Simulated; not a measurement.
ZnS (4H polytype, space group No. 186) at seven volumes, plane-wave PAW r²SCAN, shape and atoms relaxed at each. One row is withheld.

```csv
V (Å³/atom),P (GPa),gap on the k-mesh (eV)
17.813,9.07,3.19
18.400,5.55,3.03
18.987,?,?
19.574,0.00,2.74
20.162,-2.18,2.60
20.749,-4.03,2.47
21.336,-5.61,2.35
```

Problem. Fit the shown pressures and predict the withheld one.

Solution. P = (3/2)B₀(x^(7/2) − x^(5/2))[1 + (3/4)(B′ − 4)(x − 1)] with x = (V₀/V)^(2/3). Least squares on the six rows gives V₀ = 19.574 Å³/atom, B₀ = 78.4 GPa, B′ = 4.33. At V = 18.987, x = 1.0205 and P = 2.55 GPa. The run itself gave 2.55 GPa.

Problem. Do the same for the gap.

Solution. A parabola in y = ln(V/V₀) gives E_g = 2.74 + (-4.6)y + (2)y² eV; at y = -0.0304 that is 2.88 eV. The run gave 2.89 eV.

Space group P6_3mc (4H polytype). The r²SCAN relaxation kept the symmetry of its start.

Potentials: the later of the program's two PAW sets.
